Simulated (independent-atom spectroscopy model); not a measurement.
## Microprobe k-ratios of RbLa₂TaTi₂O₁₀

Material: RbLa₂TaTi₂O₁₀, density 5.703 g/cm³ (from a DFT-relaxed cell). k-ratios are calculated against notional pure-element standards by Monte Carlo with 8000 tracks; absorption is included, secondary fluorescence is not, and H to Be give no line. Absorption of lines under 1 keV comes from tables that are poor there, so their k-ratios are uncertain by tens of per cent; lines near an edge of the matrix are ill-defined too.

Beam 20 keV at normal incidence, take-off angle 40°.

```csv
line,mass share (%),k-ratio,k / mass fraction,escaping fraction,mean depth (nm)
Rb Lα,10.7,0.0706,0.66,0.47,510
La Lα,34.7,0.308,0.89,0.88,440
Ta Lα,22.6,0.189,0.84,0.94,360
Ti Kα,12.0,0.116,0.97,0.87,450
O Kα,20.0,0.0664,0.33,0.14,540
```

Run: 0.82 s of CPU time on 1 thread of Intel(R) Xeon(R) Processor @ 2.60GHz (shared host), peak memory 0.87 GiB. The time includes the standards where they had not yet been cached.
